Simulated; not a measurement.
With the unnamed program at the PBEsol level (PAW), HfTc in the CsCl type structure (Pm-3m) relaxes to a = 3.227 Å. Its formation energy from the elements is -0.44 eV/atom, with no fitted shifts.

Electronic character: metallic (no gap). Gap from PBEsol with spin–orbit coupling: none (metallic).

The bulk modulus is 202 GPa. The relaxed-ion elastic constants in GPa are C11 = 344, C12 = 130, C44 = 68.2. The elastic constants imply a Debye temperature near 318 K. The highest mode at Γ lies at 5.72 THz.

The workflow started from an entry of the Crystallography Open Database (COD). Its standing as an ambient phase is unchecked. Symmetry was held in the PBEsol relaxation; of distortions, only those at the zone centre were tested. The run is not spin-polarised. As this level gives no gap, shear constants depend on the k-mesh and smearing (Fermi–Dirac, 0.1 eV here). As this level gives no gap, phonon frequencies hold no LO–TO term and depend on the k-mesh and smearing (Fermi–Dirac, 0.1 eV here). The references are the lowest solids computed at this level, not always the standard phases. Spin–orbit coupling is left out wherever it is not named.

Potentials: the later of the program's two PAW sets.
